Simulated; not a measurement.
Zn$_{2}$GeO$_{4}$ (spinel, Fd-3m) at seven volumes, plane-wave PAW r²SCAN, cubic cell held fixed and atoms relaxed at each. One row is withheld.

```tsv
V (Å³/atom)	P (GPa)	gap on the k-mesh (eV)
9.390	?	?
9.699	13.90	2.60
10.009	6.39	2.40
10.318	0.01	2.20
10.628	-5.38	2.02
10.938	-9.96	1.84
11.247	-13.82	1.68
```

Fit the shown pressures and predict the withheld one.

Third-order Birch–Murnaghan: P = (3/2)B₀(x^(7/2) − x^(5/2))[1 + (3/4)(B′ − 4)(x − 1)] with x = (V₀/V)^(2/3). Least squares on the six rows gives V₀ = 10.319 Å³/atom, B₀ = 195.0 GPa, B′ = 4.53. At V = 9.390, x = 1.0649 and P = 22.79 GPa. The run itself gave 22.75 GPa.

Do the same for the gap.

A parabola in y = ln(V/V₀) gives E_g = 2.20 + (-6.3)y + (3)y² eV; at y = -0.0943 that is 2.82 eV. The run gave 2.81 eV.

The cell is a constructed one: a structure type filled with these elements; neither database checked (COD, Materials Project) lists it. COD files the formula under space group No. 95, 148. Its standing as an ambient phase is unchecked. The r²SCAN relaxation kept the symmetry of its start; whether a distortion lowers the energy is not shown. Scalar-relativistic: spin–orbit coupling is off unless named, which matters more the heavier the elements.

Potentials: the earlier of the program's two PAW sets. The files were generated under PBE; for other functionals the program regenerates the frozen cores, and for LDA and PBEsol the local potential too.
